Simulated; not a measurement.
LiNbO3:
```yaml
crystal:
  lattice:
    - [2.59127, 1.49607, 4.54937]
    - [-2.59127, 1.49607, 4.54937]
    - [0.00000, -2.99214, 4.54937]
  atoms:
    - { symbol: Li, position: [0.75000, 0.75000, 0.75000] }
    - { symbol: Li, position: [0.25000, 0.25000, 0.25000] }
    - { symbol: Nb, position: [0.00000, 0.00000, 0.00000] }
    - { symbol: Nb, position: [0.50000, 0.50000, 0.50000] }
    - { symbol: O, position: [0.62958, 0.87042, 0.25000] }
    - { symbol: O, position: [0.37042, 0.12958, 0.75000] }
    - { symbol: O, position: [0.25000, 0.62958, 0.87042] }
    - { symbol: O, position: [0.75000, 0.37042, 0.12958] }
    - { symbol: O, position: [0.87042, 0.25000, 0.62958] }
    - { symbol: O, position: [0.12958, 0.75000, 0.37042] }
```

Relaxed with PBEsol. Special points in fractions of this cell's reciprocal vectors: Γ (0.000, 0.000, 0.000); T (0.500, 0.500, 0.500); H2 (0.761, 0.239, 0.500); H0 (0.500, -0.239, 0.239); L (0.500, 0.000, 0.000); S0 (0.369, -0.369, 0.000); S2 (0.631, 0.000, 0.369); F (0.500, 0.000, 0.500).

### Question
List the band energies nearest the valence-band maximum at these points for the unnamed program at the PBEsol level (PAW).

### Answer
In eV from the valence-band maximum; about four levels below and three above (degenerate sets whole), none deeper than 8.9 eV; points with the same levels are listed once.

```json
[
 {"k": "Γ", "below": "-0.28 -0.28 -0.22 -0.22 -0.05", "above": "2.60 2.60 2.77"},
 {"k": "T", "below": "-0.32 -0.32 -0.32 -0.32", "above": "4.23 4.23 4.54 4.54 4.54 4.54"},
 {"k": "H2", "below": "-0.78 -0.78 -0.36 -0.36", "above": "3.54 3.54 4.25 4.25"},
 {"k": "L", "below": "-0.29 -0.29 -0.24 -0.24", "above": "4.20 4.20 4.25 4.25"},
 {"k": "S0", "below": "-0.94 -0.59 -0.42 -0.19", "above": "3.14 3.77 4.22"},
 {"k": "F", "below": "-0.93 -0.43 -0.29 -0.29", "above": "2.55 3.68 4.04"}
]
```

Space group R-3c. The first step of the workflow began from a Materials Project structure, measured or hypothetical; the Crystallography Open Database files this formula in space group No. 167, but the cells were not matched. It is not the phase usual at ambient conditions (space group No. 161). Symmetry was held in the PBEsol relaxation; whether a distortion lowers the energy is not shown. No spin polarisation was allowed. Scalar-relativistic: spin–orbit coupling is off unless named, which matters more the heavier the elements.

Potentials: the earlier of the program's two PAW sets. The files were generated under PBE; for other functionals the program regenerates the frozen cores, and for LDA and PBEsol the local potential too.
